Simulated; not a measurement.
Relaxed CaTiO₃ (cubic perovskite):

```yaml
crystal:
  lattice:
    - [3.84142, 0.00000, 0.00000]
    - [0.00000, 3.84142, 0.00000]
    - [0.00000, 0.00000, 3.84142]
  atoms:
    - { symbol: Ca, position: [0.00000, 0.00000, 0.00000] }
    - { symbol: Ti, position: [0.50000, 0.50000, 0.50000] }
    - { symbol: O, position: [0.00000, 0.50000, 0.50000] }
    - { symbol: O, position: [0.50000, 0.50000, 0.00000] }
    - { symbol: O, position: [0.50000, 0.00000, 0.50000] }
```

In this cell atom 5 (O, nearest neighbour Ti at 1.921 Å; its periodic images, 3.8 Å or more away, move with it) is moved by u·(0.707, 0.707, 0.000) + v·(0.000, 0.000, 1.000); the rest is frozen.

Level of theory: PBEsol (plane waves to 420 eV, PAW, scalar-relativistic). k mesh 7×7×7 (Γ-centred), Fermi-Dirac smearing 0.05 eV. Energies are smeared free energies. Points where atoms come too close for the PAW data are left out (x in tables, blank in figures). CaTiO3 is run without spin polarisation. CaTiO3 was relaxed with its symmetry unable to fall. The PAW data are the program's earlier set. This is a high-temperature form of CaTiO3.

Changes of ΔE (meV/cell) from the point u = 0.000 Å, v = 0.000 Å when one coordinate moves alone (two changes are said to add if the coupling is within 5 % of the smaller one, nearly so within 20 %):

```csv
point,change
"u = 0.000 Å, v = -0.630 Å",716.1
"u = 0.000 Å, v = -0.315 Å",143.6
"u = -0.315 Å, v = 0.000 Å",496.5
"u = 0.315 Å, v = 0.000 Å",496.5
"u = 0.000 Å, v = 0.315 Å",143.6
"u = 0.000 Å, v = 0.630 Å",716.1
```

Task: What is the change at u = -0.315 Å, v = -0.630 Å, where both move, and how far is it from the sum?

Result: The sum of the single changes is 496.5 + (716.1) = 1212.6; the calculation gives 1213.8, so they add (within 5 % of the smaller single change).

Task: What is the change at u = -0.315 Å, v = -0.315 Å, where both move, and how far is it from the sum?

Result: The sum of the single changes is 496.5 + (143.6) = 640.1; the calculation gives 621.7, so the coupling contributes -18.4 (under 20 % of the smaller single change, nearly additive).

(A displaced cell: forces are minus the slopes of the energy, force constants its curvatures, and phonons follow from these.)
